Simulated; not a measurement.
As:
```
CELL_PARAMETERS angstrom
     -1.65742     1.65742     1.65742
      1.65742    -1.65742     1.65742
      1.65742     1.65742    -1.65742
ATOMIC_POSITIONS crystal
  As 0.00000 0.00000 0.00000
```

Relaxed with PBEsol. Special points in fractions of this cell's reciprocal vectors: Γ (0.000, 0.000, 0.000); H (0.500, -0.500, 0.500); N (0.000, 0.000, 0.500); P (0.250, 0.250, 0.250).

**Question.** List the band energies nearest the Fermi level at these points for PBEsol with spin–orbit coupling in a plane-wave PAW code.

**Answer.** In eV from the Fermi level; about four levels below and three above (degenerate sets whole), none deeper than 8.9 eV; higher levels are left out at every point, with or without a …; points with the same levels are listed once.

```
k                    below                          above
-  -----------------------  -----------------------------
Γ                        –  5.99 5.99 6.60 6.60 6.60 6.60
H  -2.09 -2.09 -2.09 -2.09          3.67 3.67 3.67 3.67 …
N              -6.69 -6.69            2.18 2.18 4.68 4.68
P  -3.22 -3.22 -3.22 -3.22                  18.30 18.30 …
```

Space group Im-3m (bcc (W type)). A made-up cell: these elements were put on the sites of a structure type; neither database checked (COD, Materials Project) lists it. It is not the phase usual at ambient conditions (space group No. 166). Symmetry was held in the PBEsol relaxation; its stability against distortions is not shown here.

Potentials: the earlier of the program's two PAW sets. The files were generated under PBE; for other functionals the program regenerates the frozen cores, and for LDA and PBEsol the local potential too.
